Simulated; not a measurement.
The relaxed structure here is a generated cell of NbAs: the first start was made by placing the elements on the sites of a structure type, and the end was not matched to a known phase here, so it may be hypothetical.

The end point of a relaxation of NbAs. These are PBEsol (plane waves to 420 eV, PAW, scalar-relativistic) values and carry that method's errors.

```xyz
4
Lattice="1.6510 -4.7147 0.0000 1.6510 4.7147 0.0000 0.0000 0.0000 4.4433" Properties=species:S:1:pos:R:3 pbc="T T T"
As     1.6510    -1.1025     1.1108
As     1.6510     1.1025     3.3325
Nb     1.6510    -3.8011     1.1108
Nb     1.6510     3.8011     3.3325
```

### Question
Find the space group and the Wyckoff positions (tolerance 0.01 Å).

### Answer
Space group Cmcm (No. 63); a = 3.302 Å, b = 9.429 Å, c = 4.443 Å, α = β = γ = 90.00°

| atom | site | symmetry | x | y | z |
|---|---|---|---|---|---|
| As | 4c | m2m | 0.0000 | 0.3831 | 0.2500 |
| Nb | 4c | m2m | 0.0000 | 0.0969 | 0.2500 |

### Question
Give the shortest distances between elements (the closest pairs, up to four, under 3.6 Å).

### Answer
As–Nb 2.61 Å; Nb–Nb 2.88 Å; As–As 3.13 Å.

* **Volume per atom**: 17.29 Å³
* **Band gap**: zero (metallic)
* **Density of states at the Fermi level**: about 0.45 states/eV/atom (0.05 eV Fermi–Dirac broadening, 15×15×11 k-mesh)

No spin polarisation in the result.

The run could not lose the symmetry of its start, so the end can be a saddle point.
